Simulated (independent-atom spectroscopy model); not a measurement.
**X-ray reflectivity of Cu / VO₂ / ZnO / C / SiO₂**

Simulated: specular X-ray reflectivity by Parratt recursion with Névot-Croce roughness and Henke factors; no beam divergence or background; θ is the grazing angle of incidence, not 2θ. Photon energy 17479.3 eV; layers from the top.

| layer | density (g/cm³) | thickness (nm) | roughness of its top (nm) |
| --- | --- | --- | --- |
| Cu | 8.52 | 2.69 | 0.9 |
| VO₂ | 4.46 | 8.06 | 0.9 |
| ZnO | 5.01 | 22.5 | 0.27 |
| C | 1.95 | 4.75 | 0.48 |
| SiO₂ | 2.2 | substrate | 0.75 |

```csv
θ (°),log₁₀ R
0.06,-0.01
0.07,-0.02
0.08,-0.02
0.09,-0.02
0.1,-0.03
0.11,-0.03
0.12,-0.04
0.13,-0.06
0.14,-0.10
0.15,-0.42
0.16,-0.85
0.17,-0.65
0.18,-1.10
0.19,-1.26
0.2,-0.92
0.21,-0.94
0.22,-1.23
0.23,-1.58
0.24,-1.41
0.25,-1.27
0.26,-1.34
0.27,-1.63
0.28,-2.01
0.29,-1.93
0.3,-1.74
0.31,-1.74
0.32,-1.95
0.33,-2.30
0.34,-2.40
0.35,-2.18
0.36,-2.07
0.37,-2.14
0.38,-2.37
0.39,-2.67
0.4,-2.68
0.41,-2.50
0.42,-2.43
0.43,-2.52
0.44,-2.78
0.45,-3.18
0.46,-3.25
0.47,-3.02
0.48,-2.93
0.49,-3.03
0.5,-3.36
0.51,-3.98
0.52,-3.91
0.53,-3.48
0.54,-3.35
0.55,-3.45
0.56,-3.82
0.57,-4.57
0.58,-4.26
0.59,-3.79
0.6,-3.66
0.61,-3.76
0.62,-4.11
0.63,-5.01
0.64,-5.23
0.65,-4.42
```

The reflectivity stays below one half from 0.15° on. Away from its ends the grid shows 10 minima deeper than 0.02 in log₁₀ R, and log₁₀ R is -4.4 at 0.65°.
